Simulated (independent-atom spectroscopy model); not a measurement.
Model calculation of the angle-resolved photoelectron peak ratio of a uniform film on a substrate, with effective attenuation lengths from TPP-2M inelastic mean free paths (nominal band gaps) corrected for elastic scattering by the single-scattering albedo, Dirac-Hartree-Slater cross sections, magic-angle geometry in the dipole approximation. Angles are from the surface normal. Film C (2.15 g/cm³) on SiO₂ (2.2 g/cm³), photon energy 9251.7 eV, peaks C 1s (film) and Si 1s (substrate).

Attenuation lengths: 16.0 nm for the film peak in the film, 13.6 nm for the substrate peak in the film and 15.2 nm in the substrate.

Question: The model is R = R∞·[1 − exp(−d/(L_f cos θ))]/exp(−d/(L_s cos θ)), with L_f and L_s the lengths of the film and substrate peaks in the film, and R∞ = 0.1434 the ratio of the two bulk signals. How thick is the film?

```
emission angle (°)  film/substrate ratio
                 0                0.0164
                10                0.0166
                20                0.0175
                30                0.0191
                40                0.0218
                45                0.0238
                50                0.0265
                55                0.0301
```

Answer: d = 1.7 nm. At normal emission 1 − exp(−d/L_f) = 0.101 and exp(−d/L_s) = 0.882, which gives R ≈ 0.0164.
